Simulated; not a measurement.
**Relaxing a structure of ZnCu2SnSe4**

The start is a generated trial cell of ZnCu2SnSe4 in the stannite structure type. The cell and all atomic positions are relaxed at zero pressure with PBE (plane waves to 420 eV, PAW, scalar-relativistic). First-step values are on the input's coarse k-mesh.

Input (later rounds restart from its end on a renewed k-mesh):
Input:
```yaml
crystal:
  lattice:
    - [-2.865723, 2.865723, 5.629098]
    - [2.865723, -2.865723, 5.629098]
    - [2.865723, 2.865723, -5.629098]
  atoms:
    - { symbol: Cu, position: [0.25, 0.75, 0.5] }
    - { symbol: Cu, position: [0.75, 0.25, 0.5] }
    - { symbol: Zn, position: [0, 0, 0] }
    - { symbol: Se, position: [0.377, 0.887, 0] }
    - { symbol: Se, position: [0.113, 0.113, 0.49] }
    - { symbol: Se, position: [0.623, 0.623, 0.51] }
    - { symbol: Se, position: [0.887, 0.377, 0] }
    - { symbol: Sn, position: [0.5, 0.5, 0] }
basis: { ecutwfc: 420, ecutrho_ratio: 4, xc_grid: 2, fft_grid_basis: typed }
kpoints: { mp_grid: { grid: [6, 6, 6] } }
hamiltonian:
  xc: pbe
  dispersion: none
  pseudopotentials: { paw: { folder: ./paw }, kind: paw }
scf: { occupations: { method: fermi_dirac, width: 0.05 } }
relax: { f_tol: 0.01, max_steps: 100, cell: { stress_tol: 0.02 } }
output: { forces: true, stress: true }
```

Question: What pressure does the first self-consistent step give?

Answer: +3 GPa (positive: the cell is compressed).

Question: What is the largest force in the starting geometry, and on which atom (counted from 1)?

Answer: About 0.6 eV/Å, on Se4, Se5, Se6, Se7 (atoms numbered as listed).

Question: By how much does the energy per atom fall from start to end?

Answer: 0.01 eV/atom.

Question: How does the volume change?

Answer: +3.5 %, from 23.11 to 23.93 Å³/atom.

Question: How do the shortest distances between atoms change?

Answer: The closest pairs of elements (up to four, under 3.6 Å), start → end: Cu–Se 2.42 → 2.43 Å; Se–Zn 2.48 → 2.51 Å; Se–Sn 2.55 → 2.63 Å.

Question: Give the final cell and atomic positions.

Answer: 
```cif
data_Cu4Se8Sn2Zn2
_chemical_formula_sum 'Cu4 Zn2 Se8 Sn2'
_space_group_name_H-M_alt 'I-42m'
_space_group_IT_number 121
_space_group_name_Hall 'I -4 2'
_cell_length_a 5.76462
_cell_length_b 5.76462
_cell_length_c 11.52315
_cell_angle_alpha 90.000
_cell_angle_beta 90.000
_cell_angle_gamma 90.000
loop_
_atom_site_label
_atom_site_type_symbol
_atom_site_symmetry_multiplicity
_atom_site_Wyckoff_symbol
_atom_site_fract_x
_atom_site_fract_y
_atom_site_fract_z
_atom_site_occupancy
Cu1 Cu 4 d 0.00000 0.50000 0.25000 1
Zn1 Zn 2 a 0.00000 0.00000 0.00000 1
Se1 Se 8 i 0.25950 0.25950 0.36465 1
Sn1 Sn 2 b 0.00000 0.00000 0.50000 1
```
(The calculation used a cell of 8 atoms; values per cell refer to that cell.)

The space group stays I-42m (No. 121) (the run could not lower it); the end is AFLOW prototype A2BC4D_tI16_121_d_a_i_b (H2_6, as in FeCu2SnS4), with 8 atoms in the primitive cell. Final values are on a 12×12×12 k-mesh of the relaxed cell. No spin polarisation in the result.

The run could not lose the symmetry of its start.

The first start was generated by placing the elements on the sites of a structure type. A measured structure of ZnCu2SnSe4 has the same space group, I-42m (No. 121); the sites were not compared with it. Another known form has space group No. 82.
